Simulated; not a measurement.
HgTe:
```cif
data_Hg3Te3
_chemical_formula_sum 'Hg3 Te3'
_space_group_name_H-M_alt 'P 1'
_space_group_IT_number 1
_cell_length_a 4.67509
_cell_length_b 4.67509
_cell_length_c 10.38579
_cell_angle_alpha 90.000
_cell_angle_beta 90.000
_cell_angle_gamma 120.000
loop_
_space_group_symop_operation_xyz
  'x, y, z'
loop_
_atom_site_label
_atom_site_type_symbol
_atom_site_fract_x
_atom_site_fract_y
_atom_site_fract_z
_atom_site_occupancy
Hg1 Hg 0.69113 0.69113 0.00000 1
Hg2 Hg 0.30887 0.00000 0.66667 1
Hg3 Hg 0.00000 0.30887 0.33333 1
Te1 Te 0.51111 0.51111 0.50000 1
Te2 Te 0.48889 0.00000 0.16667 1
Te3 Te 0.00000 0.48889 0.83333 1
```

Relaxed with plane-wave PAW r²SCAN. Indices refer to the conventional cell of P3_221, a = 4.675 Å, b = 4.675 Å, c = 10.386 Å, α = 90.00°, β = 90.00°, γ = 120.00°.

Problem. Simulate the powder diffraction pattern (neutron, λ = 1.5401 Å; lines above 1 %) up to 2θ = 90°.

Solution. Simulated powder pattern, neutron, λ = 1.5401 Å (kinematic, ideal powder, no thermal factors, coherent scattering alone; the 30 strongest lines at most, above 1 %, up to 2θ = 90°):

```tsv
2θ (°)	d (Å)	I/Imax (%)	hkl
23.56	3.772	46	(0 1 -1 1)+(1 0 -1 1)
25.70	3.462	6.5	(0003)
27.91	3.193	100	(1 0 -1 2)+(0 1 -1 2)
38.47	2.338	37	(1 1 -2 0)
39.47	2.280	11	(1 1 -2 1)
41.26	2.186	49	(0 1 -1 4)+(1 0 -1 4)
45.60	1.987	21	(2 0 -2 1)+(0 2 -2 1)
46.84	1.937	33	(1 1 -2 3)
48.19	1.886	22	(0 2 -2 2)+(2 0 -2 2)
49.25	1.848	12	(1 0 -1 5)+(0 1 -1 5)
52.29	1.748	14	(2 0 -2 3)+(0 2 -2 3)
52.83	1.731	13	(0006)
57.68	1.596	16	(2 0 -2 4)+(0 2 -2 4)
59.46	1.553	5.8	(1 1 -2 5)
61.15	1.514	43	(1 2 -3 1)+(2 1 -3 1)
63.28	1.468	21	(2 1 -3 2)+(1 2 -3 2)
64.17	1.450	12	(0 2 -2 5)+(2 0 -2 5)
67.11	1.393	7.3	(0 1 -1 7)+(1 0 -1 7)
67.22	1.391	30	(1 1 -2 6)
69.58	1.350	7.3	(3 0 -3 0)
71.48	1.318	18	(1 2 -3 4)+(2 1 -3 4)
75.53	1.257	25	(3 0 -3 3)+(0 3 -3 3)
77.06	1.236	19	(1 0 -1 8)+(0 1 -1 8)
77.37	1.232	31	(2 1 -3 5)+(1 2 -3 5)
80.10	1.197	9.2	(2 0 -2 7)+(0 2 -2 7)
82.42	1.169	6.0	(2 2 -4 0)
87.22	1.116	23	(3 1 -4 1)+(1 3 -4 1)
88.12	1.107	26	(2 2 -4 3)
89.11	1.098	18	(1 3 -4 2)+(3 1 -4 2)
89.60	1.093	9.4	(0 2 -2 8)+(2 0 -2 8)
```

The workflow started from a Materials Project entry (that database holds measured and hypothetical structures alike); the Crystallography Open Database copy checked does not list it. It is not the phase usual at ambient conditions (space group No. 216). The r²SCAN relaxation kept the symmetry of its start; its stability against distortions is not shown here. Spin–orbit coupling is left out wherever it is not named.

Potentials: the later of the program's two PAW sets.
